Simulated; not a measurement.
A plane-wave DFT run (scalar-relativistic PAW potentials unless the input names others): input and command.

```yaml
crystal:
  lattice:
    - [4.6992283406, -0.0722019308, 0.0897475834]
    - [-0.0722019308, 4.6992283406, -0.0897475834]
    - [0.252760629, -0.252760629, 13.1676913481]
  atoms:
    - { symbol: Mg, position: [0.4434741298, 0.0322511894, 0.6108137648] }
    - { symbol: Mg, position: [0.0322511894, 0.4434741298, 0.3891862352] }
    - { symbol: Mg, position: [0.4834460743, -0.0146078493, 0.1380774531] }
    - { symbol: Mg, position: [-0.0146078493, 0.4834460743, 0.8619225469] }
    - { symbol: Te, position: [0.4791165069, 0.5016532913, 0.2796505654] }
    - { symbol: Te, position: [0.0110050426, 0.0110050426, 0.0] }
    - { symbol: Te, position: [0.5016532913, 0.4791165069, 0.7203494346] }
    - { symbol: Se, position: [0.0636616152, 0.0636616152, 0.5] }
basis:
  ecutwfc: "14.7 Ry"
  xc_grid: 2
kpoints:
  mp_grid: { grid: [6, 6, 2] }
hamiltonian:
  xc: pbesol
scf:
  occupations: { method: gaussian, width: 0.02 }
output:
  forces: true
  eigenvalues: true
  stress: true
```

```bash
dft run input.yaml --threads 1 --pin off --max-ram 2560MiB --backend cpu --events-out ev --progress --plain --runs-dir out
```

Abridged log:
```
Warning: basis.ecutwfc = 200.00368890 eV is below the records' recommended 420 eV, and the density's cutoff is lower with it unless basis.ecutrho_ratio is high enough to keep the records' density cutoff: compare with a run at a higher cutoff
Pseudopotentials: kind: paw
Pseudopotential: Mg, paw, valence charge 10, recommended cutoff 420 eV (normal)
Pseudopotential: Te, paw, valence charge 16, recommended cutoff 420 eV (normal)
Pseudopotential: Se, paw, valence charge 16, recommended cutoff 420 eV (normal)
Functional definition: PBEsol
Crystal: 8 atoms, lattice volume = 290.500 Å³
Basis set: ecut = 200.00368890 eV, 1883 PW (Γ), exchange–correlation on 48×48×128 points (8 copies of the dense FFT grid, shifted against one another)
Bands: 63, of which v1, the nominal top of the filled ones, is band 52 counted from 1 (51 counted from 0)
Symmetry: 2 space group operations
Space group: C2 (ITA 5), of the structure as read, at distance tolerance 6.6e-5 Å
k-points: 26 of 72 (time reversal used)
Initial density: superposition of atomic densities (neutral atoms: chi_scale 0, normalization atom), corrected by the library's trained network
Initial wavefunctions: pseudopotential atomic-orbital guess
Functional: x = pbesol(κ = 0.804, μ = 0.12345679), c = pbesol(β = 0.046)
SCF iter   1: F=—  HF=-33752.507683 eV  |F-HF|=—  |Δ(HF+E_count)|=         —  Δρ=3.42e-2  dr2=1.56e0  ethr=1.77e-3  ⟨swp⟩=7.3  Hψ=6290  notcnv=0  defer=6
SCF iter   2: F=—  HF=-33750.141741 eV  |F-HF|=—  |Δ(HF+E_count)|=    2.37e0  Δρ=1.39e-2  dr2=2.15e-1  ethr=1.50e-3  ⟨swp⟩=2.0  Hψ=3310  notcnv=0  defer=122
SCF iter   3: F=—  HF=-33749.900577 eV  |F-HF|=—  |Δ(HF+E_count)|=   2.41e-1  Δρ=2.63e-3  dr2=1.24e-2  ethr=2.06e-4  ⟨swp⟩=2.0  Hψ=2932  notcnv=0  defer=44
automatic band count: iteration 3 solves 60 bands in place of 63: the levels show a gap, and the empty bands left out lie too high to hold charge; the band table lists the bands solved (type scf.n_extra_bands for more)
SCF iter   4: F=—  HF=-33749.897578 eV  |F-HF|=—  |Δ(HF+E_count)|=   3.00e-3  Δρ=4.60e-4  dr2=6.71e-4  ethr=1.19e-5  ⟨swp⟩=2.0  Hψ=2928  notcnv=0  defer=44
SCF iter   5: F=—  HF=-33749.897447 eV  |F-HF|=—  |Δ(HF+E_count)|=   1.30e-4  Δρ=1.63e-4  dr2=8.19e-5  ethr=6.46e-7  ⟨swp⟩=2.0  Hψ=2764  notcnv=0  defer=44
SCF iter   6: F=—  HF=-33749.897240 eV  |F-HF|=—  |Δ(HF+E_count)|=   2.07e-4  Δρ=3.52e-5  dr2=7.22e-6  ethr=7.87e-8  ⟨swp⟩=2.0  Hψ=1948  notcnv=0  defer=44
SCF iter   7: F=—  HF=-33749.897243 eV  |F-HF|=—  |Δ(HF+E_count)|=   2.69e-6  Δρ=1.20e-5  dr2=8.82e-7  ethr=6.94e-9  ⟨swp⟩=3.0  Hψ=2860  notcnv=0  defer=44
SCF iter   8: F=-33749.897244 eV  HF=-33749.897244 eV  |F-HF|=1.34e-8  |Δ(HF+E_count)|=   1.03e-6  Δρ=3.79e-6  dr2=7.80e-8  ethr=9.62e-11  ⟨swp⟩=6.8  Hψ=5571  notcnv=0
SCF 1 converged in 8 iterations: F = -33749.897244 eV  dr2 = 7.80e-8
SCF converged after 8 iterations
Free energy (F): -33749.897244 eV
Harris-Foulkes:  -33749.897244 eV  (|F-HF|=1.34e-8)
Internal energy: -33749.897244 eV  (E = F + TS)
E sigma→0 (E₀):  -33749.897244 eV
Fermi energy:    3.911186 eV
--- Forces (eV/Å), atoms counted from 1 ---
  atom   1  Mg     1.09861047    -1.56384743    -0.34399240
  atom   2  Mg    -1.56384743     1.09861047     0.34399240
  atom   3  Mg     0.19246607     0.12416269     0.05390783
  atom   4  Mg     0.12416269     0.19246607    -0.05390783
  atom   5  Te     1.78137086     0.16327653    -1.54120921
  atom   6  Te    -0.31560395    -0.31560395     0.00000000
  atom   7  Te     0.16327653     1.78137086     1.54120921
  atom   8  Se    -1.48041114    -1.48041114     0.00000000
--- Stress (GPa, compression-positive) ---
       -2.028345       0.658715      -0.573458
        0.658715      -2.028345       0.573458
       -0.573458       0.573458      -1.511124
  P = ⅓ Tr σ = -1.8559 GPa (-18.559 kbar)
```

Apart from outputs and empty bands, the input differs from a reference run on usual settings in basis.xc_grid: not typed → 2; basis.ecutwfc: 420 → "14.7 Ry". The reference, at the same geometry (not necessarily relaxed), gave pressure -1.81 GPa, largest force 2.266 eV/Å, gap on the mesh 1.56 eV. This run converged in 8 SCF iterations (reference: 7) with an energy at zero smearing 4.0 eV/atom above the reference's, pressure -1.86 GPa, largest force 2.361 eV/Å, gap on the mesh 1.50 eV. Its cutoff is looser than usual, and the result moved.

The run took 9.6 s on 1 thread of Intel(R) Xeon(R) Platinum 8488C (Sapphire Rapids), on a shared host, peak memory 0.46 GiB.